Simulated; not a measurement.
SnC (wurtzite, P6_3mc) under volume change, PBEsol (plane waves, PAW), shape and atoms relaxed at each volume.

```
V (Å³/atom)  E − E(relaxed) (meV/atom)  P (GPa)  gap on the k-mesh (eV)
-----------  -------------------------  -------  ----------------------
14.472                            65.0    15.86                    1.49
14.950                            27.2     9.67                    1.31
15.427                             6.4     4.43                    1.14
15.904                             0.0     0.00                    0.96
16.381                             5.7    -3.74                    0.78
16.858                            21.7    -6.89                    0.61
17.335                            46.3    -9.55                    0.44
```

Question: What does a third-order Birch–Murnaghan fit give for V₀, B₀ and B′?

Answer: V₀ = 15.90 Å³/atom, B₀ = 135 GPa, B′ = 4.6.

Question: How does the gap respond to pressure near equilibrium?

Answer: dE_g/d ln V ≈ -5.8 eV, so dE_g/dP = −(dE_g/d ln V)/B₀ ≈ 43 meV/GPa (for the gap sampled on this mesh).

The start of the workflow was typed in or built on a structure type; neither database checked (COD, Materials Project) lists it. Its standing as an ambient phase is unchecked. The cell was relaxed with PBEsol under the symmetry of its start; of distortions, only those at the zone centre were tested. Its formation energy is positive at this level, so the cell may be metastable or incomplete. Spin–orbit coupling is left out wherever it is not named.

Potentials: the earlier of the program's two PAW sets. The files were generated under PBE; for other functionals the program regenerates the frozen cores, and for LDA and PBEsol the local potential too.
